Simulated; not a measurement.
Values for one crystal, relaxed and computed with r²SCAN (plane waves, PAW); other levels are named.

```yaml
volume_per_atom: 16.40 Å³
band_gap: 6.98 eV (indirect)
mechanical_stability: stable (all eigenvalues of C positive)
Pressure derivative B′: 4.4
Electronic dielectric constant ε∞ (DFPT): 2.12
Electron effective mass, band 3 of 3 at the edge: 1.1 along [100], 1.1 along [110], 1.6 along [111] (mₑ)
Bulk modulus (Birch–Murnaghan fit): 98.2 GPa
```

Pick the material that matches.
A) ScF3, ReO3 type
B) LiF, P6_3/mmc (Li on 2d, F on 2c)
C) LaSF, P4/nmm (La on 2c, S on 2c, F on 2a)
D) LiF, zinc blende

A, ScF3, ReO3 type

Space group Pm-3m (ReO3 type). The first step of the workflow began from a Materials Project structure, measured or hypothetical; the Crystallography Open Database files this formula in space group No. 221, but the cells were not matched. Whether it is the stable phase at ambient conditions was not checked. Symmetry was held in the r²SCAN relaxation; phonons on a q-mesh show weakly imaginary modes. The run is not spin-polarised.

Potentials: the earlier of the program's two PAW sets.
